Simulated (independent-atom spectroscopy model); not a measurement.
## Electron backscattering and penetration of SrCd₂Sb₂

Material: SrCd₂Sb₂, density 6.146 g/cm³ (from a cell in the Crystallography Open Database). Simulated by single-scattering Monte Carlo in a thick homogeneous target (6000 tracks per energy, so values carry statistical noise): Dirac partial-wave elastic cross sections of free atoms and continuous slowing down by the Joy-Luo formula, without straggling or secondary electrons. Tracks are followed down to 3 % of the beam energy or 100 eV, whichever is larger.

Input settings:

```yaml
task: "sem"
elements: ["Sr", "Cd", "Sb"]
counts: [1, 2, 2]
density: 6.146   # g/cm^3
beam_energy: [5, 7, 25]   # keV
tilt: 0   # deg
```

Beam tilt 0° from the normal.

```
beam (keV)  backscatter coefficient  mean exit energy / beam energy  depth holding 99 % of tracks (nm)  median deposition depth (nm)  radius holding 90 % of exits (nm)
         5                     0.39                            0.73                                180                            54                                 90
         7                     0.39                            0.72                                300                            87                                160
        25                     0.40                            0.74                               2200                           650                               1200
```

Run: 1.4 s of CPU time on 1 thread of Intel(R) Xeon(R) Processor @ 2.60GHz (shared host), peak memory 0.87 GiB.
